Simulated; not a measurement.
Ge₂Mo:
```yaml
crystal:
  lattice:
    - [0.00000, 4.37560, 4.40925]
    - [2.42063, 0.00000, 4.40925]
    - [2.42063, 4.37560, 0.00000]
  atoms:
    - { symbol: Ge, position: [0.66326, 0.33674, 0.66326] }
    - { symbol: Ge, position: [0.33674, 0.66326, 0.33674] }
    - { symbol: Ge, position: [0.58674, 0.91326, 0.58674] }
    - { symbol: Ge, position: [0.91326, 0.58674, 0.91326] }
    - { symbol: Mo, position: [0.00000, 0.00000, 0.00000] }
    - { symbol: Mo, position: [0.25000, 0.25000, 0.25000] }
```

Relaxed with PBE. Special points in fractions of this cell's reciprocal vectors: Γ (0.000, 0.000, 0.000); Y (0.500, 0.000, 0.500); T (1.000, 0.500, 0.500); Z (0.500, 0.500, 0.000); Σ0 (0.000, 0.402, 0.402); U0 (1.000, 0.598, 0.598); C0 (0.500, 0.249, 0.749); A0 (0.500, 0.751, 0.251); L (0.500, 0.500, 0.500).

Task: List the band energies nearest the Fermi level at these points for the unnamed program at the PBE level (PAW).

Result: In eV from the Fermi level; about four levels below and three above (degenerate sets whole), none deeper than 8.9 eV; points with the same levels are listed once.

```json
[
 {"k": "Γ", "below": "-3.03 -2.45 -2.38 -2.36", "above": "0.28 1.14 1.91"},
 {"k": "Y", "below": "-2.80 -2.80 -0.49 -0.49", "above": "1.46 1.46 2.02 2.02"},
 {"k": "T", "below": "-2.30 -2.30 -0.73 -0.73", "above": "0.72 0.72 1.21 1.21"},
 {"k": "Z", "below": "-2.06 -2.06 -0.84 -0.84", "above": "1.98 1.98 2.06 2.06"},
 {"k": "Σ0", "below": "-1.65 -1.36 -0.89 -0.74", "above": "0.36 1.08 1.25"},
 {"k": "C0", "below": "-2.68 -2.68 -0.20 -0.20", "above": "0.64 0.64 1.24 1.24"},
 {"k": "L", "below": "-1.75 -1.42 -0.55 -0.03", "above": "0.32 0.81 1.23"}
]
```

Space group Fddd. A made-up cell: these elements were put on the sites of a structure type; neither database checked (COD, Materials Project) lists it. COD files the formula under space group No. 62. Whether it is the stable phase at ambient conditions was not checked. The PBE relaxation kept the symmetry of its start; its stability against distortions is not shown here. The run is not spin-polarised. Scalar-relativistic: spin–orbit coupling is off unless named, which matters more the heavier the elements.

Potentials: the earlier of the program's two PAW sets.
